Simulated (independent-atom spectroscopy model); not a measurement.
X-ray reflectivity of AlN / La / MgO

Model calculation of the specular X-ray reflectivity by Parratt recursion with Névot-Croce roughness and Henke factors; no beam divergence or background; θ is the grazing angle of incidence, not 2θ. Photon energy 10000 eV; layers from the top.

| layer | density (g/cm³) | thickness (nm) | roughness of its top (nm) |
| --- | --- | --- | --- |
| AlN | 2.9 | 3.58 | 0.33 |
| La | 5.53 | 26.1 | 0.35 |
| MgO | 3.58 | substrate | 0.57 |

(θ (°), log₁₀ R): (0.080, -0.01), (0.110, -0.02), (0.140, -0.03), (0.170, -0.05), (0.200, -0.09), (0.230, -0.18), (0.260, -0.55), (0.290, -1.14), (0.320, -1.32), (0.350, -1.93), (0.380, -2.07), (0.410, -2.17), (0.440, -2.82), (0.470, -3.15), (0.500, -2.96), (0.530, -3.52), (0.560, -4.48), (0.590, -3.55), (0.620, -3.85), (0.650, -4.43), (0.680, -3.56), (0.710, -3.47), (0.740, -3.81), (0.770, -3.76), (0.800, -3.45), (0.830, -3.47), (0.860, -3.73), (0.890, -3.71), (0.920, -3.53), (0.950, -3.58), (0.980, -3.81), (1.010, -3.85), (1.040, -3.72), (1.070, -3.79), (1.100, -4.02), (1.130, -4.11), (1.160, -4.01), (1.190, -4.08), (1.220, -4.35), (1.250, -4.49)

The reflectivity stays below one half from 0.26° on. Away from its ends the grid shows 7 minima deeper than 0.02 in log₁₀ R, and log₁₀ R is -4.5 at 1.25°. Above the critical angle this step would barely resolve the fastest fringes.
